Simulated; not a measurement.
C in space group R-3m (No. 166; C on 6c, C on 6c) at seven volumes, DFT-PBE+D3(BJ) with PAW potentials, shape and atoms relaxed at each. One row is withheld.

```
V (Å³/atom)  P (GPa)
-----------  -------
8.330           4.47
8.605           2.50
8.879              ?
9.154           0.01
9.429          -0.72
9.703          -1.18
9.978          -1.42
```

**Question.** Fit the shown pressures and predict the withheld one.

**Answer.** P = (3/2)B₀(x^(7/2) − x^(5/2))[1 + (3/4)(B′ − 4)(x − 1)] with x = (V₀/V)^(2/3). Least squares on the six rows gives V₀ = 9.155 Å³/atom, B₀ = 28.7 GPa, B′ = 11.49. At V = 8.879, x = 1.0206 and P = 1.04 GPa. The run itself gave 1.03 GPa.

The first step of the workflow began from a Materials Project structure, measured or hypothetical; the Crystallography Open Database files this formula in space group No. 166, but the cells were not matched. It is not the phase usual at ambient conditions (space group No. 194, 227). The cell was relaxed with PBE+D3(BJ) under the symmetry of its start; its stability against distortions is not shown here.

Potentials: the later of the program's two PAW sets.
